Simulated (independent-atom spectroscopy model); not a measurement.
# Photoelectron survey of LaAlH₆

Material: LaAlH₆, density 3.703 g/cm³ (from a DFT-relaxed cell). Peak areas are calculated for a homogeneous solid (computed cross sections, dipole angular factors, TPP-2M paths, tabulated binding energies of the elements, no chemical shifts). The TPP-2M gap parameter is set to 0, which shortens the paths if the solid is an insulator. At this photon energy non-dipole terms are ignored and TPP-2M is extrapolated. Listed are full shells bound by more than 14 eV, with kinetic energy above 150 eV and area above 1 % of the strongest (a doublet is listed only if both partners pass the cuts on binding and kinetic energy, and then whole if its stronger partner passes 1 %); Auger lines and the 2s levels of N, O and F are left out, and shallow levels are bands in real solids.

Conditions: photon energy 9251.7 eV, 54.7° between source and analyser.

```
binding energy (eV)  assignment  relative intensity
               16.8    La 5p3/2                 1.1
               19.3    La 5p1/2                0.65
               34.3       La 5s                 1.0
              102.5    La 4d5/2                 2.0
              105.3    La 4d3/2                 1.5
              196.0    La 4p3/2                 6.9
              205.8    La 4p1/2                 4.1
              274.7       La 4s                 5.3
              836.0    La 3d5/2                10.0
              853.0    La 3d3/2                 7.3
             1128.0    La 3p3/2                30.3
             1209.0    La 3p1/2                17.6
             1362.0       La 3s                20.1
             1559.0       Al 1s                11.8
             5483.0    La 2p3/2               100.0
             5891.0    La 2p1/2                54.1
             6266.0       La 2s                40.4
```

Question: How do the shares of the listed intensity compare with the atomic fractions?

Answer: La: 96.2 % of the intensity, 12.5 % of the atoms; Al: 3.8 % of the intensity, 12.5 % of the atoms. Subshell cross sections and mean free paths differ from peak to peak. No peak is listed for H (not excited, outside the range or under the cut).
